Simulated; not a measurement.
The relaxed structure here is a generated cell of Nb: the first start was made by placing the elements on the sites of a structure type, and the end was not matched to a known phase here, so it may be hypothetical. Known forms of Nb include space group No. 229.

The end point of a relaxation of Nb. Space group P6₃/mmc (No. 194), AFLOW prototype A_hP4_194_ac (A3', as in La). Method: PBEsol (plane waves to 420 eV, PAW, scalar-relativistic).

Space group P6₃/mmc (No. 194); a = 2.826 Å, b = 2.826 Å, c = 10.423 Å, α = 90.00°, β = 90.00°, γ = 120.00°

```tsv
atom	site	symmetry	x	y	z
Nb	2a	-3m.	0.0000	0.0000	0.0000
Nb	2c	-6m2	0.3333	0.6667	0.2500
```

For Nb, the volume per atom is 18.02 Å³ and the density is 8.56 g/cm³. The band gap is no gap (metallic), the density of states at the Fermi level comes out as about 1.3 states/eV/atom (0.05 eV Fermi–Dirac broadening, 19×19×5 k-mesh) and the shortest distances is Nb–Nb 2.83 Å. The k-mesh comes out as 19×19×5.

No spin polarisation in the result.

The run could not lower the symmetry of its start; a shaken copy of this end point relaxes with PBEsol to Im-3m (No. 229), 0.30 eV/atom lower.
